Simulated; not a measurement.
CdTe (rock salt, space group No. 225) at seven volumes, plane-wave PAW PBE+D3(BJ), scaled uniformly. One row is withheld.

```json
[
 {"V (Å³/atom)": "24.836", "P (GPa)": "6.42"},
 {"V (Å³/atom)": "25.654", "P (GPa)": "?"},
 {"V (Å³/atom)": "26.473", "P (GPa)": "1.76"},
 {"V (Å³/atom)": "27.292", "P (GPa)": "-0.02"},
 {"V (Å³/atom)": "28.111", "P (GPa)": "-1.52"},
 {"V (Å³/atom)": "28.929", "P (GPa)": "-2.77"},
 {"V (Å³/atom)": "29.748", "P (GPa)": "-3.81"}
]
```

### Question
Fit the shown pressures and predict the withheld one.

### Answer
P = (3/2)B₀(x^(7/2) − x^(5/2))[1 + (3/4)(B′ − 4)(x − 1)] with x = (V₀/V)^(2/3). Least squares on the six rows gives V₀ = 27.280 Å³/atom, B₀ = 54.4 GPa, B′ = 4.88. At V = 25.654, x = 1.0418 and P = 3.88 GPa. The run itself gave 3.89 GPa.

Space group Fm-3m (rock salt). This is a known high-pressure phase of the composition, computed here at zero pressure and temperature. The PBE+D3(BJ) relaxation kept the symmetry of its start; whether a distortion lowers the energy is not shown. The volume moved by -15 % from the start of the relaxation. Spin–orbit coupling is left out wherever it is not named.

Potentials: the later of the program's two PAW sets.
